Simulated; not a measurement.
According to LDA (plane waves, PAW), CdTe in the rock salt structure (Fm-3m) relaxes to a = 5.929 Å. Cd has 6 nearest neighbours from 2.96 Å (octahedral); Te has 6 nearest neighbours from 2.96 Å (octahedral). Against the elements it lies at -0.25 eV/atom, with no fitted shifts.

Electronic character: metallic (no gap).

An equation-of-state fit gives a bulk modulus of 62.3 GPa. The relaxed-ion elastic constants in GPa are C11 = 114, C12 = 37.0, C44 = 18.5. The elastic constants imply a Debye temperature near 203 K. The highest mode at Γ lies at 93 cm^-1.

This is a known high-pressure phase of the composition, computed here at zero pressure and temperature. The cell was relaxed with LDA under the symmetry of its start; of distortions, only those at the zone centre were tested. As this level gives no gap, shear constants depend on the k-mesh and smearing (Fermi–Dirac, 0.1 eV here). As this level gives no gap, phonon frequencies hold no LO–TO term and depend on the k-mesh and smearing (Fermi–Dirac, 0.1 eV here). The references are the lowest solids computed at this level, not always the standard phases. Spin–orbit coupling is left out wherever it is not named.

Potentials: the later of the program's two PAW sets.
